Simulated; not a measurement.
Given:

NbHO3:
```cif
data_HNbO3
_chemical_formula_sum 'Nb1 O3 H1'
_space_group_name_H-M_alt 'Pmm2'
_space_group_IT_number 25
_space_group_name_Hall 'P 2 -2'
_cell_length_a 3.81653
_cell_length_b 4.10136
_cell_length_c 4.06639
_cell_angle_alpha 90.000
_cell_angle_beta 90.000
_cell_angle_gamma 90.000
loop_
_atom_site_label
_atom_site_type_symbol
_atom_site_symmetry_multiplicity
_atom_site_Wyckoff_symbol
_atom_site_fract_x
_atom_site_fract_y
_atom_site_fract_z
_atom_site_occupancy
Nb1 Nb 1 d 0.50000 0.50000 0.43537 1
O1 O 1 c 0.50000 0.00000 0.53978 1
O2 O 1 b 0.00000 0.50000 0.50407 1
O3 O 1 d 0.50000 0.50000 0.99880 1
H1 H 1 c 0.50000 0.00000 0.77853 1
```

This is the r²SCAN-relaxed structure.

Task: All from r²SCAN (plane waves, PAW), unless another level is named. Give the Bader charges.

Result: Nb +2.88, O -1.23 to -1.11, H +0.61 e.

The start of the workflow was typed in or built on a structure type; neither database checked (COD, Materials Project) lists it. Its standing as an ambient phase is unchecked. The r²SCAN relaxation kept the symmetry of its start; its stability against distortions is not shown here. The workflow began spin-polarised and lost its moments.

Potentials: the earlier of the program's two PAW sets. The files were generated under PBE; for other functionals the program regenerates the frozen cores, and for LDA and PBEsol the local potential too.
